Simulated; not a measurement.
SiRu:
```yaml
crystal:
  lattice:
    - [4.68961, 0.00000, 0.00000]
    - [0.00000, 4.68961, 0.00000]
    - [0.00000, 0.00000, 4.68961]
  atoms:
    - { symbol: Ru, position: [0.13109, 0.13109, 0.13109] }
    - { symbol: Ru, position: [0.63109, 0.36891, 0.86891] }
    - { symbol: Ru, position: [0.86891, 0.63109, 0.36891] }
    - { symbol: Ru, position: [0.36891, 0.86891, 0.63109] }
    - { symbol: Si, position: [0.83825, 0.83825, 0.83825] }
    - { symbol: Si, position: [0.33825, 0.66175, 0.16175] }
    - { symbol: Si, position: [0.16175, 0.33825, 0.66175] }
    - { symbol: Si, position: [0.66175, 0.16175, 0.33825] }
```

This is the PBEsol-relaxed structure. Cartesian axes are those of the cell as given.

### Question
All from PBEsol in a plane-wave PAW code, unless another level is named. Estimate the weight of the valence-edge state by species (Voronoi cells).

### Answer
Ru 76 %, Si 24 %.

### Question
Give the conduction-band minimum.

### Answer
off the standard path, at k = (0.000, 0.247, 0.286).

### Question
And the valence-band maximum?

### Answer
on the Γ–X line, 44 % of the way from Γ.

Space group P2_13. Symmetry was held in the PBEsol relaxation. No spin polarisation was allowed. Scalar-relativistic: spin–orbit coupling is off unless named, which matters more the heavier the elements.

Potentials: the later of the program's two PAW sets.
